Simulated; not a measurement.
Input file for the program:

Input:
```yaml
crystal:
  lattice:
    - [1.6521314937, 0.9538585626, 5.47053]
    - [-1.6521314937, 0.9538585626, 5.47053]
    - [0.0, -1.9077171253, 5.47053]
  atoms:
    - { symbol: Cd, position: [0.0, 0.0, 0.0] }
    - { symbol: Sn, position: [0.5, 0.5, 0.5] }
    - { symbol: N, position: [0.758527, 0.758527, 0.758527] }
    - { symbol: N, position: [0.241473, 0.241473, 0.241473] }
kpoints:
  mp_grid: { grid: [8, 8, 8] }
hamiltonian:
  xc: r2scan
  pseudopotentials: { kind: paw }
scf:
  occupations: { method: gaussian, width: 0.05 }
relax:
  f_tol: 0.02
  max_steps: 150
  cell: {}
output: { eigenvalues: true }
```

Output (shortened):

```
basis.fft_grid_basis auto: the FFT boxes are laid along the combinations [[1, 0, -1], [0, 1, -1], [0, 0, 1]] of the cell's own vectors, 3.304, 3.304 and 5.794 …
Pseudopotential: Cd, paw, valence charge 20
Pseudopotential: Sn, paw, valence charge 14
Pseudopotential: N, paw, valence charge 5
Functional definition: r2SCAN
Crystal: 4 atoms, lattice volume = 51.726 Å³
Basis set: ecut = 500 eV, 1285 PW (Γ), FFT grids on a1−a3, a2−a3, a3, exchange–correlation on 100×100×180 points (64 copies of the dense FFT grid, shifted against one another)
Bands: 27, of which v1, the nominal top of the filled ones, is band 22 counted from 1 (21 counted from 0)
Symmetry: 12 space group operations
Space group: R-3m (ITA 166), of the structure as read, at distance tolerance 3.7e-5 Å
k-points: 65 of 512
SCF iter   1: F=—  HF=-15075.389379 eV  |F-HF|=—  |Δ(HF+E_count)|=         —  Δρ=1.04e-2  dr2=4.06e-2  dr2_τ=1.34e-1  ethr=1.77e-3  ⟨swp⟩=5.8  Hψ=7084  notcnv=0
preconditioner: auto → none
SCF iter   2: F=—  HF=-15075.450820 eV  |F-HF|=—  |Δ(HF+E_count)|=   6.14e-2  Δρ=5.68e-3  dr2=5.95e-3  dr2_τ=1.22e-3  ethr=9.23e-5  ⟨swp⟩=2.0  Hψ=3381  notcnv=0  defer=64
SCF iter   3: F=—  HF=-15075.451752 eV  |F-HF|=—  |Δ(HF+E_count)|=   9.33e-4  Δρ=1.83e-3  dr2=1.50e-3  dr2_τ=2.62e-4  ethr=1.35e-5  ⟨swp⟩=2.4  Hψ=2589  notcnv=0  defer=64
SCF iter   4: F=—  HF=-15075.451651 eV  |F-HF|=—  |Δ(HF+E_count)|=   1.02e-4  Δρ=6.29e-4  dr2=2.15e-4  dr2_τ=1.72e-5  ethr=3.41e-6  ⟨swp⟩=2.0  Hψ=2513  notcnv=0  defer=64
SCF iter   5: F=—  HF=-15075.451597 eV  |F-HF|=—  |Δ(HF+E_count)|=   5.41e-5  Δρ=1.18e-4  dr2=6.58e-6  dr2_τ=4.58e-7  ethr=4.88e-7  ⟨swp⟩=2.2  Hψ=2217  notcnv=0  defer=64
SCF iter   6: F=—  HF=-15075.451606 eV  |F-HF|=—  |Δ(HF+E_count)|=   9.20e-6  Δρ=3.64e-5  dr2=5.78e-7  dr2_τ=4.91e-8  ethr=1.50e-8  ⟨swp⟩=2.0  Hψ=2402  notcnv=0  defer=64
SCF iter   7: F=-15075.451606 eV  HF=-15075.451606 eV  |F-HF|=1.24e-8  |Δ(HF+E_count)|=   1.43e-7  Δρ=1.28e-5  dr2=7.86e-8  dr2_τ=6.26e-9  ethr=2.27e-10  ⟨swp⟩=9.0  Hψ=7677  notcnv=0
SCF 1 converged in 7 iterations: F = -15075.451606 eV  dr2 = 7.86e-8
relax step   1: F+E_penalty+E_count = -15075.45160595 eV  Δ(F+E_penalty+E_count) = +0.000e0 eV  max|allowed force component| = 7.628e-1 eV/Å  Δτ_max = 0.0000 Å  P = -3.819 GPa  Ω = 51.726 Å³  (7 SCF iters, dr2 threshold 1.00e-7 eV, accepted)
Crystal: 4 atoms, lattice volume = 50.645 Å³
Basis set: ecut = 500 eV, 1275 PW (Γ), FFT grids on a1−a3, a2−a3, a3, exchange–correlation on 100×100×180 points (64 copies of the dense FFT grid, shifted against one another)
iter 1 solved again at ethr=6.38e-5 eV; its pass at ethr=3.10e-3 eV (dr2=2.81e-2 eV) is discarded
SCF iter   1: F=—  HF=-15075.409544 eV  |F-HF|=—  |Δ(HF+E_count)|=         —  Δρ=8.09e-3  dr2=2.83e-2  dr2_τ=2.20e-1  ethr=6.38e-5  ⟨swp⟩=1.1  Hψ=9161  notcnv=0
preconditioner: auto → none
SCF iter   2: F=—  HF=-15075.502417 eV  |F-HF|=—  |Δ(HF+E_count)|=   9.29e-2  Δρ=3.93e-3  dr2=7.67e-3  dr2_τ=1.11e-3  ethr=6.38e-5  ⟨swp⟩=2.6  Hψ=3344  notcnv=0
SCF iter   3: F=—  HF=-15075.501291 eV  |F-HF|=—  |Δ(HF+E_count)|=   1.13e-3  Δρ=1.97e-3  dr2=1.10e-3  dr2_τ=7.13e-5  ethr=1.74e-5  ⟨swp⟩=2.3  Hψ=2813  notcnv=0  defer=6
SCF iter   4: F=—  HF=-15075.501659 eV  |F-HF|=—  |Δ(HF+E_count)|=   3.68e-4  Δρ=5.64e-4  dr2=8.62e-5  dr2_τ=8.33e-6  ethr=2.50e-6  ⟨swp⟩=2.0  Hψ=2137  notcnv=0  defer=10
SCF iter   5: F=—  HF=-15075.501701 eV  |F-HF|=—  |Δ(HF+E_count)|=   4.23e-5  Δρ=1.72e-4  dr2=1.05e-5  dr2_τ=9.56e-7  ethr=1.96e-7  ⟨swp⟩=2.0  Hψ=2529  notcnv=0  defer=10
SCF iter   6: F=—  HF=-15075.501702 eV  |F-HF|=—  |Δ(HF+E_count)|=   3.21e-7  Δρ=7.73e-5  dr2=1.02e-6  dr2_τ=1.64e-7  ethr=2.39e-8  ⟨swp⟩=2.0  Hψ=2093  notcnv=0  defer=10
SCF iter   7: F=-15075.501702 eV  HF=-15075.501702 eV  |F-HF|=1.45e-8  |Δ(HF+E_count)|=   7.75e-7  Δρ=1.61e-5  dr2=5.29e-8  dr2_τ=6.51e-9  ethr=9.09e-10  ⟨swp⟩=8.3  Hψ=7580  notcnv=0
SCF 2 converged in 7 iterations: F = -15075.501702 eV  dr2 = 5.29e-8
relax step   2: F+E_penalty+E_count = -15075.50170247 eV  Δ(F+E_penalty+E_count) = -5.010e-2 eV  max|allowed force component| = 7.879e-3 eV/Å  Δτ_max = 0.0576 Å  P = +1.069 GPa  Ω = 50.645 Å³  energy of the carried Pulay correction = +5.206e-4 eV  (7 SCF …
Crystal: 4 atoms, lattice volume = 50.929 Å³
iter 1 solved again at ethr=6.88e-6 eV; its pass at ethr=3.10e-3 eV (dr2=3.03e-3 eV) is discarded
SCF iter   1: F=—  HF=-15075.499402 eV  |F-HF|=—  |Δ(HF+E_count)|=         —  Δρ=3.48e-3  dr2=3.10e-3  dr2_τ=2.46e-2  ethr=6.88e-6  ⟨swp⟩=2.0  Hψ=9864  notcnv=0
preconditioner: auto → none
SCF iter   2: F=—  HF=-15075.518390 eV  |F-HF|=—  |Δ(HF+E_count)|=   1.90e-2  Δρ=1.57e-3  dr2=7.05e-4  dr2_τ=4.31e-5  ethr=6.88e-6  ⟨swp⟩=2.0  Hψ=3511  notcnv=0
SCF iter   3: F=—  HF=-15075.518502 eV  |F-HF|=—  |Δ(HF+E_count)|=   1.13e-4  Δρ=5.83e-4  dr2=1.38e-4  dr2_τ=1.47e-5  ethr=1.60e-6  ⟨swp⟩=2.0  Hψ=2600  notcnv=0
SCF iter   4: F=—  HF=-15075.518452 eV  |F-HF|=—  |Δ(HF+E_count)|=   4.98e-5  Δρ=1.68e-4  dr2=1.43e-5  dr2_τ=1.11e-6  ethr=3.13e-7  ⟨swp⟩=2.0  Hψ=2590  notcnv=0
SCF iter   5: F=—  HF=-15075.518450 eV  |F-HF|=—  |Δ(HF+E_count)|=   2.38e-6  Δρ=8.22e-5  dr2=1.33e-6  dr2_τ=1.43e-7  ethr=3.26e-8  ⟨swp⟩=2.0  Hψ=2117  notcnv=0
SCF iter   6: F=-15075.518451 eV  HF=-15075.518451 eV  |F-HF|=1.34e-7  |Δ(HF+E_count)|=   8.92e-7  Δρ=2.51e-5  dr2=3.17e-7  dr2_τ=1.66e-8  ethr=9.09e-10  ⟨swp⟩=5.9  Hψ=7248  notcnv=0
SCF 3 converged in 6 iterations: F = -15075.518451 eV  dr2 = 3.17e-7
relax step   3: F+E_penalty+E_count = -15075.51845085 eV  Δ(F+E_penalty+E_count) = -1.675e-2 eV  max|allowed force component| = 1.187e-1 eV/Å  Δτ_max = 0.0020 Å  P = -0.007 GPa  Ω = 50.929 Å³  energy of the carried Pulay correction = +3.829e-4 eV  (6 SCF …
Crystal: 4 atoms, lattice volume = 50.891 Å³
Basis set: ecut = 500 eV, 1287 PW (Γ), FFT grids on a1−a3, a2−a3, a3, exchange–correlation on 100×100×180 points (64 copies of the dense FFT grid, shifted against one another)
iter 1 solved again at ethr=4.13e-7 eV; its pass at ethr=3.10e-3 eV (dr2=1.82e-4 eV) is discarded
SCF iter   1: F=—  HF=-15075.519680 eV  |F-HF|=—  |Δ(HF+E_count)|=         —  Δρ=7.47e-4  dr2=2.17e-4  dr2_τ=2.35e-3  ethr=4.13e-7  ⟨swp⟩=2.8  Hψ=9115  notcnv=0
preconditioner: auto → none
SCF iter   2: F=—  HF=-15075.520384 eV  |F-HF|=—  |Δ(HF+E_count)|=   7.04e-4  Δρ=3.21e-4  dr2=5.46e-5  dr2_τ=2.44e-6  ethr=4.13e-7  ⟨swp⟩=2.0  Hψ=3185  notcnv=0
SCF iter   3: F=—  HF=-15075.520380 eV  |F-HF|=—  |Δ(HF+E_count)|=   4.32e-6  Δρ=1.72e-4  dr2=1.47e-5  dr2_τ=7.91e-7  ethr=1.24e-7  ⟨swp⟩=2.0  Hψ=2230  notcnv=0
SCF iter   4: F=—  HF=-15075.520379 eV  |F-HF|=—  |Δ(HF+E_count)|=   7.47e-7  Δρ=3.90e-5  dr2=4.15e-7  dr2_τ=6.99e-8  ethr=3.34e-8  ⟨swp⟩=2.2  Hψ=2602  notcnv=0
SCF iter   5: F=-15075.520379 eV  HF=-15075.520379 eV  |F-HF|=2.35e-8  |Δ(HF+E_count)|=   7.52e-9  Δρ=1.72e-5  dr2=6.23e-8  dr2_τ=5.33e-9  ethr=9.09e-10  ⟨swp⟩=5.6  Hψ=7027  notcnv=0
SCF 4 converged in 5 iterations: F = -15075.520379 eV  dr2 = 6.23e-8
relax step   4: F+E_penalty+E_count = -15075.52037928 eV  Δ(F+E_penalty+E_count) = -1.928e-3 eV  max|allowed force component| = 2.880e-3 eV/Å  Δτ_max = 0.0063 Å  P = -0.025 GPa  Ω = 50.891 Å³  energy of the carried Pulay correction = +4.012e-4 eV  (5 SCF …
Crystal: 4 atoms, lattice volume = 50.891 Å³
Basis set: ecut = 500 eV, 1287 PW (Γ), FFT grids on a1−a3, a2−a3, a3, exchange–correlation on 96×96×180 points (64 copies of the dense FFT grid, shifted against one another)
iter 1 solved again at ethr=2.26e-8 eV; its pass at ethr=3.10e-3 eV (dr2=9.93e-6 eV) is discarded
SCF iter   1: F=—  HF=-15075.520038 eV  |F-HF|=—  |Δ(HF+E_count)|=         —  Δρ=5.67e-5  dr2=2.04e-7  dr2_τ=1.64e-6  ethr=2.26e-8  ⟨swp⟩=3.9  Hψ=11719  notcnv=0
preconditioner: auto → none
SCF iter   2: F=—  HF=-15075.520033 eV  |F-HF|=—  |Δ(HF+E_count)|=   5.22e-6  Δρ=2.75e-5  dr2=4.43e-8  dr2_τ=7.16e-8  ethr=4.65e-10  ⟨swp⟩=2.0  Hψ=2599  notcnv=0
SCF iter   3: F=—  HF=-15075.520033 eV  |F-HF|=—  |Δ(HF+E_count)|=   3.89e-7  Δρ=6.59e-6  dr2=1.80e-8  dr2_τ=3.56e-9  ethr=1.01e-10  ⟨swp⟩=2.0  Hψ=3185  notcnv=0
SCF iter   4: F=—  HF=-15075.520033 eV  |F-HF|=—  |Δ(HF+E_count)|=  1.44e-10  Δρ=1.23e-6  dr2=2.65e-10  dr2_τ=1.57e-10  ethr=4.09e-11  ⟨swp⟩=2.2  Hψ=2609  notcnv=0
SCF iter   5: F=—  HF=-15075.520033 eV  |F-HF|=—  |Δ(HF+E_count)|=  8.66e-10  Δρ=2.94e-7  dr2=7.54e-11  dr2_τ=5.17e-12  ethr=1.00e-12  ⟨swp⟩=5.6  Hψ=6594  notcnv=0
SCF iter   6: F=-15075.520033 eV  HF=-15075.520033 eV  |F-HF|=5.46e-12  |Δ(HF+E_count)|=    0.00e0  Δρ=1.19e-7  dr2=5.97e-12  dr2_τ=1.24e-12  ethr=1.00e-12  ⟨swp⟩=4.9  Hψ=5891  notcnv=0
SCF 5 converged in 6 iterations: F = -15075.520033 eV  dr2 = 5.97e-12
relax step   5: F+E_penalty+E_count = -15075.52003326 eV  Δ(F+E_penalty+E_count) = +3.460e-4 eV  max|allowed force component| = 2.949e-3 eV/Å  Δτ_max = 0.0000 Å  P = -0.028 GPa  Ω = 50.891 Å³  stress off target by 4.94e-2 GPa  SCF on the basis re-selected at …
basis re-selected at this cell: Δ(F+E_penalty+E_count) = +3.460e-4 eV, ΔP = -0.003 GPa vs the last step
the relaxation is at rest under the 12 symmetry operations that the run kept from its start: a minimum is not shown …
SCF converged after 6 iterations
Free energy (F): -15075.520033 eV
Harris-Foulkes:  -15075.520033 eV  (|F-HF|=5.46e-12)
Internal energy: -15075.520033 eV  (E = F + TS)
E sigma→0 (E₀):  -15075.520033 eV
Entropy (-TS):    0.000000 eV ( 0.000 meV/atom)
Fermi energy:    14.079208 eV
--- Per-component energies (eV) ---
  E_band       = -371.601514
  E_kinetic    = 954.877212
  E_local      = -3737.272374  (includes V_loc(G=0)·N_el)
  E_nonlocal   = 96.194325
  E_hartree    = 1889.089643
  E_xc         = -660.416988
  E_vxc        = -516.398524  (∫ρ·V_xc dr)
  E_paw        = -8533.200980  (= ΣΔE_a)
  E_vpaw       = -979.962411  (= ΣTr[D̂ρ^β])
  E_aug_tail   = 0.000036  (compensation charges beyond the density's cutoff)
  E_vtau       = 32.780884  (kinetic-family band-sum trace: ∫τ·v_τ [+ j·A + Jᵃ·Aᵃ] dr)
  E_ewald      = -5084.902328
  E_core_change = 0.111420  (= ΣΔE_core)
  E_smearing   =  0.000000  (= −TS)
  E_closure    = 0.000000  (closes the sum)
  Σ components = -15075.520033   (vs F -15075.520033, Δ=0.00e0)
  [band-id]    e_kinetic+e_local+e_nonlocal+2·e_hartree+e_vxc+e_vpaw+e_augmentation_tail+e_vtau = -371.601567   (vs E_band -371.601514, Δ=-5.24e-5)
--- Forces (eV/Å), atoms counted from 1 ---
  atom   1  Cd     0.00000000     0.00000000     0.00000000
  atom   2  Sn     0.00000000     0.00000000     0.00000000
  atom   3  N      0.00000000     0.00000000    -0.00294927
  atom   4  N      0.00000000     0.00000000     0.00294927
  max |Σ_I F_I| component: 8.67e-19 eV/Å
--- Stress (GPa, compression-positive) ---
       -0.049407       0.000000       0.000000
        0.000000      -0.049407       0.000000
        0.000000       0.000000       0.013591
  P = ⅓ Tr σ = -0.0284 GPa (-0.284 kbar)
--- Band table (eV; the first three rows and the last of 65) ---
  k-point 0: bands = ["-90.4016", "-50.5859", "-50.5859", "-50.5663", "-7.6190", "-7.6028", "-7.6028", "-7.4573", "-7.4573", "-2.8744", "-0.4383", "5.3929", "5.8207", "5.8207", "6.2201", "6.2201", "7.5743", "12.8134", "12.9010", "12.9010", "13.7135", …
  k-point 1: bands = ["-90.4014", "-50.5883", "-50.5866", "-50.5661", "-7.6424", "-7.5905", "-7.5720", "-7.4865", "-7.4613", "-2.6561", "-0.2851", "5.4978", "5.7981", "5.9069", "6.1869", "6.1874", "7.7399", "11.4344", "12.2451", "12.7105", "13.2397", …
  k-point 2: bands = ["-90.4011", "-50.5941", "-50.5881", "-50.5654", "-7.7501", "-7.5572", "-7.5155", "-7.5069", "-7.4522", "-2.0344", "0.0787", "5.4940", "5.8821", "6.0451", "6.1188", "6.1860", "8.2915", "9.6356", "10.6550", "12.2374", "13.1456", "13.2976", …
  k-point 64: bands = ["-90.4016", "-50.5859", "-50.5859", "-50.5663", "-7.6184", "-7.6026", "-7.6026", "-7.4570", "-7.4570", "-2.6170", "-0.9368", "5.6107", "5.8113", "5.8113", "6.2187", "6.2187", "8.9672", "9.9216", "13.2646", "13.2646", "13.3039", …
--- Relaxed structure (4 steps of the walk, 4 accepted, 1 SCFs on fresh bases) ---
  F+E_penalty+E_count = -15075.52003326 eV   max|allowed force component| = 2.949e-3 eV/Å   (the final SCF, on the basis selected at the relaxed cell)
  cell:  # Å, volume = 50.8912 Å³
    - [1.6276229577052699, 0.9397085527534567, 5.545553173271921]
    - [-1.6276229577052699, 0.9397085527534567, 5.545553173271921]
    - [0.0, -1.8794171055576003, 5.5455531732633325]
  atoms:
    - { symbol: Cd, position: [2.1800856402295084e-19, 2.1800856402295123e-19, 2.1800856401723694e-19] }
    - { symbol: Sn, position: [0.49999999999999994, 0.49999999999999994, 0.49999999999999994] }
    - { symbol: N, position: [0.7617793192099017, 0.7617793192099017, 0.7617793192099018] }
    - { symbol: N, position: [0.238220680790098, 0.238220680790098, 0.23822068079009798] }
```

Cost: roughly 40 core-seconds on shared cores.

The start of the workflow was typed in or built on a structure type; neither database checked (COD, Materials Project) lists it. Whether it is the stable phase at ambient conditions was not checked. The cell was relaxed with r²SCAN under the symmetry of its start; whether a distortion lowers the energy is not shown. Its formation energy is positive at this level, so the cell may be metastable or incomplete. Scalar-relativistic: spin–orbit coupling is off unless named, which matters more the heavier the elements.

Potentials: the later of the program's two PAW sets.

The program is a plane-wave DFT code.
